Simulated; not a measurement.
SbPt (CsCl type, Pm-3m) at seven volumes, PBEsol in a plane-wave PAW code, scaled uniformly. One row is withheld.

| V (Å³/atom) | P (GPa) |
|---|---|
| 17.469 | 17.13 |
| 18.045 | 10.34 |
| 18.620 | 4.71 |
| 19.196 | 0.00 |
| 19.772 | -4.08 |
| 20.348 | -7.52 |
| 20.924 | ? |

Question: Fit the shown pressures and predict the withheld one.

Answer: Third-order Birch–Murnaghan: P = (3/2)B₀(x^(7/2) − x^(5/2))[1 + (3/4)(B′ − 4)(x − 1)] with x = (V₀/V)^(2/3). Least squares on the six rows gives V₀ = 19.189 Å³/atom, B₀ = 146.4 GPa, B′ = 4.63. At V = 20.924, x = 0.9439 and P = -10.38 GPa. The run itself gave -10.39 GPa.

The cell is a constructed one: a structure type filled with these elements; neither database checked (COD, Materials Project) lists it. COD files the formula under space group No. 194. Its standing as an ambient phase is unchecked. The PBEsol relaxation kept the symmetry of its start. At this level the phase is mechanically unstable. The run is not spin-polarised. Scalar-relativistic: spin–orbit coupling is off unless named, which matters more the heavier the elements.

Potentials: the earlier of the program's two PAW sets. The files were generated under PBE; for other functionals the program regenerates the frozen cores, and for LDA and PBEsol the local potential too.
